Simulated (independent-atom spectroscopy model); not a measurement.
Photoelectron survey of MgCrO₄

Material: MgCrO₄, density 3.296 g/cm³ (from a cell in the Crystallography Open Database). Simulated survey. Each area is atoms × Dirac-Hartree-Slater cross section × dipole angular factor (unpolarised light) × TPP-2M mean free path, with flat transmission and tabulated elemental binding energies, so there are no chemical shifts. The TPP-2M gap parameter is set to 0, which shortens the paths if the solid is an insulator. At this photon energy non-dipole terms are ignored and TPP-2M is extrapolated. Listed are full shells bound by more than 14 eV, with kinetic energy above 150 eV and area above 1 % of the strongest (a doublet is listed only if both partners pass the cuts on binding and kinetic energy, and then whole if its stronger partner passes 1 %); Auger lines and the 2s levels of N, O and F are left out, and shallow levels are bands in real solids.

Conditions: photon energy 9251.7 eV, 45° between source and analyser.

```tsv
binding energy (eV)	assignment	relative intensity
42.2	Cr 3p	1.3
74.1	Cr 3s	2.4
88.6	Mg 2s	1.1
532.0	O 1s	12.3
574.1	Cr 2p3/2	6.5
583.8	Cr 2p1/2	3.5
696.0	Cr 2s	16.1
1303.0	Mg 1s	15.6
5989.0	Cr 1s	100.0
```
